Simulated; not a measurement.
# Calculated ¹⁸⁷Re nuclear quadrupole resonance for GaReSi

Cell: a structure deposited in the COD, its atoms then relaxed with PBE in this cell.

Space group P4/nmm:1 (No. 129); a = 3.1942, c = 8.0540 Å.

```
site  Wyckoff  site symmetry       x       y       z
  Ga       2c            4mm  0.5000  0.0000  0.9145
  Si       2c            4mm  0.0000  0.5000  0.4155
  Re       2c            4mm  0.0000  0.5000  0.7297
```

One atom of each set is listed.

Method: Kohn–Sham DFT, r2SCAN, plane waves and PAW, scalar-relativistic, 500 eV cutoff, Γ-centred 10×10×4 k-points, Fermi–Dirac smearing 0.05 eV.

¹⁸⁷Re: I = 5/2, Q = 2070 mb (year-2017 value). Static lattice, zero field.

(1) At which frequencies do the ¹⁸⁷Re NQR lines lie?

(2) And for 185Re (I = 5/2, Q = 2180 mb) on Re?

Answers

(1) For I = 5/2 and η = 0 the lines are 3|C_Q|/20 and twice that; η pulls their ratio below 2.

```csv
site,atoms,V_zz (10²¹ V/m²),C_Q (MHz),η,line frequencies (MHz)
Re,2,-19.43,-972,0.00,"145.9, 291.7"
```

(2) C_Q scales with Q to -1024 MHz, with lines at 153.6, 307.2 MHz.

An axis of threefold or higher order runs through Re, so V_zz lies along it and η is zero.

Spin–orbit coupling is left out, which by the program's warning shifts gradients at and beside heavy atoms such as Re by some per cent, and by up to a factor of two. With a gap of 0.3 eV under a smearing of 0.05 eV the band edges are partly filled, so small gradients can hang on the smearing and the k-mesh.

Hardware: 1 thread of Arm Neoverse V2 (aarch64; 32 cores open to the job, memory cap 3.0 GiB, no GPU), a shared host with a load of 0.5 a core. Wall time 34 s, CPU time 34 s, peak memory 0.63 GiB.
